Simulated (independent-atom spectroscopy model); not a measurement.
# Electron backscattering and penetration of Rb₃GdF₆

Material: Rb₃GdF₆, density 3.921 g/cm³ (from a DFT-relaxed cell). Monte Carlo simulation with 6000 electron tracks, free-atom Dirac elastic cross sections and the Joy-Luo stopping power; no straggling, secondaries or channelling.

Beam tilt 0° from the normal.

```tsv
beam (keV)	backscatter coefficient	mean exit energy / beam energy	depth holding 99 % of tracks (nm)	median deposition depth (nm)	radius holding 90 % of exits (nm)
5	0.32	0.70	270	83	140
7	0.31	0.71	450	140	230
15	0.32	0.70	1500	470	810
```

Run: 0.97 s of CPU time on 1 thread of Intel(R) Xeon(R) Processor @ 2.60GHz (shared host), peak memory 0.87 GiB.
